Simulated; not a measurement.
LaScO3 in space group Pnma (No. 62; La on 4c, O on 8d, Sc on 4b, O on 4c) under volume change, PBEsol (plane waves, PAW), shape and atoms relaxed at each volume.

| V (Å³/atom) | E − E(relaxed) (meV/atom) | P (GPa) | gap on the k-mesh (eV) |
|---|---|---|---|
| 11.890 | 64.8 | 19.19 | 4.02 |
| 12.281 | 27.2 | 11.75 | 4.00 |
| 12.673 | 6.4 | 5.41 | 3.97 |
| 13.065 | 0.0 | 0.00 | 3.93 |
| 13.457 | 5.8 | -4.62 | 3.88 |
| 13.849 | 22.0 | -8.53 | 3.84 |
| 14.241 | 47.0 | -11.82 | 3.78 |

Question: What does a third-order Birch–Murnaghan fit give for V₀, B₀ and B′?

Answer: V₀ = 13.07 Å³/atom, B₀ = 166 GPa, B′ = 4.4.

Question: How does the gap respond to pressure near equilibrium?

Answer: dE_g/d ln V ≈ -1.4 eV, so dE_g/dP = −(dE_g/d ln V)/B₀ ≈ 8.1 meV/GPa (for the gap sampled on this mesh).

The cell was relaxed with PBEsol under the symmetry of its start. The run is not spin-polarised. Scalar-relativistic: spin–orbit coupling is off unless named, which matters more the heavier the elements.

Potentials: the later of the program's two PAW sets.
